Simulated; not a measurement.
## AcSe (rocksalt structure)

Method: LDA, scalar-relativistic; no spin polarisation; PAW, 600 eV, 8×8×8 k-mesh, Gaussian smearing of 0.05 eV; PAW files: the program's generated set soft_2.

```cif
data_structure
_symmetry_space_group_name_H-M 'P 1'
_symmetry_Int_Tables_number 1
_cell_length_a 4.3752
_cell_length_b 4.3752
_cell_length_c 4.3752
_cell_angle_alpha 60.000
_cell_angle_beta 60.000
_cell_angle_gamma 60.000
_cell_volume 59.22
loop_
_atom_site_label
_atom_site_type_symbol
_atom_site_fract_x
_atom_site_fract_y
_atom_site_fract_z
_atom_site_occupancy
Ac1 Ac 0.50000 0.50000 0.50000 1
Se1 Se 0.00000 0.00000 0.00000 1
```

The cell came from substitution into a structure type; whether the compound takes it is for experiment to say.

The cell above was scaled in volume, its shape and atoms being fixed by the lattice's symmetry. Energies are counted from the cell above.

```
V (Å³/atom)  ΔE (meV/atom)  P from the stress (GPa)
     28.427          12.63                     3.49
     29.019           3.15                     1.67
     29.611           0.00                     0.08
     30.203           2.37                    -1.36
     30.796           9.86                    -2.66
```

**Question.** Do the energies and the pressures agree? Compare −ΔE/ΔV between neighbouring points (1 meV/Å³ = 0.1602 GPa) with the mean of their pressures.

**Answer.** 
```csv
interval (Å³/atom),−ΔE/ΔV (GPa),mean P (GPa)
28.43 to 29.02,2.6,2.6
29.02 to 29.61,0.9,0.9
29.61 to 30.20,-0.6,-0.6
30.20 to 30.80,-2.0,-2.0
```
They differ by 0.03 GPa at most.

**Question.** What do the two routes give for V0, B0 and B0′?

**Answer.** A third-order Birch–Murnaghan fit of the energies: V0 = 29.64 Å³/atom, B0 = 76 GPa, B0′ = 4.4. A polynomial of P in ln V, with B = −dP/d ln V at P = 0: V0 = 29.64 Å³/atom, B0 = 75 GPa, B0′ = 4.5.

B0·V0 = 75.6 GPa × 29.64 Å³ = 13.98 eV/atom sets the scale: near the minimum ΔE ≈ ½ B0 V0 x², with x = V/V0 − 1, and a pressure of 0.8 GPa squeezes the volume by about 1 %. At the ends of the curve: x = −4.1 % predicts 11.7 meV/atom and the run gives 12.6; x = +3.9 % predicts 10.6 meV/atom and the run gives 9.9. Compression costs more and expansion less than the parabola says, since the crystal stiffens as it shrinks; B0′ measures that.

No spin–orbit coupling, a notable omission for heavy elements. The cell is a metal with an odd number of electrons, and spin polarisation wasn't tried.

Cost: 5 of the runs behind this (LDA single point; inputs of 2 atoms) took 2.6 to 9.6 s of wall time each (median 2.8 s), on 4 threads (processor not recorded). The program was a development build.
